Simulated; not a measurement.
# Relaxation of Cd3InAu2

Level of theory: DFT PBEsol, scalar-relativistic, plane waves, PAW. Run with 420 eV cutoff, 8×8×6 k-mesh, Gaussian smearing of 0.10 eV, no spin polarisation.

What was changed: 3 of 4 In sites taken by Cd, cell and atoms relaxed.

Spin–orbit coupling is left out, which can shift energies with elements as heavy as these.

Command:

```bash
dft run input.yaml --threads 1 --pin off --max-ram 2560MiB --backend cpu --events-out ev --progress --plain --runs-dir out
```

Input:

```yaml
crystal:
  lattice:
    - [3.2337516746, 3.2337516746, 0.0]
    - [-3.2337516746, 3.2337516746, 0.0]
    - [0.0, 0.0, 6.4675033493]
  atoms:
    - { symbol: Cd, position: [0.5, 0.0, 0.25] }
    - { symbol: In, position: [0.0, 0.5, 0.75] }
    - { symbol: Cd, position: [0.5, 0.0, 0.75] }
    - { symbol: Cd, position: [0.0, 0.5, 0.25] }
    - { symbol: Au, position: [0.5, 0.5, 0.5] }
    - { symbol: Au, position: [0.0, 0.0, 0.0] }
basis:
  ecutwfc: 420
kpoints:
  mp_grid: { grid: [8, 8, 6] }
hamiltonian:
  xc: pbesol
scf:
  occupations: { method: gaussian, width: 0.1 }
output:
  forces: true
  stress: true
  eigenvalues: true
relax:
  adjacent_minimum: "off"
  f_tol: 0.015
  max_steps: 60
  cell: { stress_tol: 0.15 }
```

F is the free energy. Steps run on the plane waves of an earlier cell, but the last one, and at times one on the way, on a freshly chosen basis, so a repeated geometry can differ a little in energy.

Steps:

```tsv
step	F − F(1) (eV)	largest force component (eV/Å)	V (Å³/atom)	P (GPa)
1	0.0000	0.097	22.544	-0.35
2	-0.0051	0.049	22.343	0.34
3	-0.0069	0.026	22.433	0.01
4	-0.0072	0.000	22.436	0.00
5	-0.0070	0.000	22.436	0.00
```

Relaxed structure:

```yaml
crystal:
  lattice:
    - [3.20076, 3.20076, 0.00000]
    - [-3.20076, 3.20076, 0.00000]
    - [0.00000, 0.00000, 6.56992]
  atoms:
    - { symbol: Cd, position: [0.50000, 0.00000, 0.25000] }
    - { symbol: In, position: [0.00000, 0.50000, 0.75000] }
    - { symbol: Cd, position: [0.50000, 0.00000, 0.75000] }
    - { symbol: Cd, position: [0.00000, 0.50000, 0.25000] }
    - { symbol: Au, position: [0.50000, 0.50000, 0.50192] }
    - { symbol: Au, position: [0.00000, 0.00000, 0.99808] }
```

The structure is tetragonal, space group P-4m2 (No. 115). Conventional cell: a = 4.527 Å, b = 4.527 Å, c = 6.570 Å, α = 90.00°, β = 90.00°, γ = 90.00°. Cd (site symmetry -4m2) has 4 Au at 2.80 Å and 6 Cd at 3.20 to 3.28 Å as nearest neighbours. In (site symmetry -4m2) has 4 Au at 2.79 Å and 6 Cd at 3.20 to 3.28 Å as nearest neighbours. Around Cd (site symmetry -4m2) lie 4 Au at 2.79 Å and 4 In at 3.20 Å and 2 Cd at 3.28 Å. Cd (site symmetry -4m2) is surrounded by 4 Au at 2.80 Å and 4 Cd at 3.20 Å and 2 In at 3.28 Å. Au (site symmetry 2mm) is surrounded by 2 In at 2.79 Å and 6 Cd at 2.79 to 2.80 Å.

The run converged. It took 3.9 min on 1 thread of Arm Neoverse V2, on a shared host, peak memory 0.65 GiB.